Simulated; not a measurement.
The relaxed structure here is a generated cell of Lu: the first start was made by a random draw of sites in a space group, and the end was not matched to a known phase here, so it may be hypothetical. Known forms of Lu include space group No. 194.

One stationary structure of Lu. The numbers are results of r2SCAN (plane waves to 500 eV, PAW, scalar-relativistic), not measurements.

```xyz
4
Lattice="5.4902 0.0000 0.0000 -2.7451 4.7546 0.0000 0.0000 0.0000 5.6848" Properties=species:S:1:pos:R:3 pbc="T T T"
Lu     0.0000     0.0000     2.8424
Lu     0.0000     3.1698     2.8424
Lu     2.7451     1.5849     2.8424
Lu     0.0000     0.0000     0.0000
```

**Question.** Find the space group and the Wyckoff positions (tolerance 0.01 Å).

**Answer.** Space group P6/mmm (No. 191); a = b = 5.490 Å, c = 5.685 Å, α = β = 90.00°, γ = 120.00°

| atom | site | symmetry | x | y | z |
|---|---|---|---|---|---|
| Lu | 1b | 6/mmm | 0.0000 | 0.0000 | 0.5000 |
| Lu | 2d | -6m2 | 0.3333 | 0.6667 | 0.5000 |
| Lu | 1a | 6/mmm | 0.0000 | 0.0000 | 0.0000 |

**Question.** Give the shortest distances between elements (the closest pairs, up to four, under 3.6 Å).

**Answer.** Lu–Lu 2.84 Å.

The volume per atom comes out as 37.10 Å³ and the density is 7.83 g/cm³. The band gap is zero (metallic) and the density of states at the Fermi level is about 0.75 states/eV/atom (0.05 eV Fermi–Dirac broadening, 10×10×8 k-mesh).

The run was made without spin polarisation, so a magnetic state was not tried.

The run could not lose the symmetry of its start: the end is stationary, and may be a saddle point rather than a minimum.

All atoms sit on sites fixed by symmetry, so only the cell could relax.
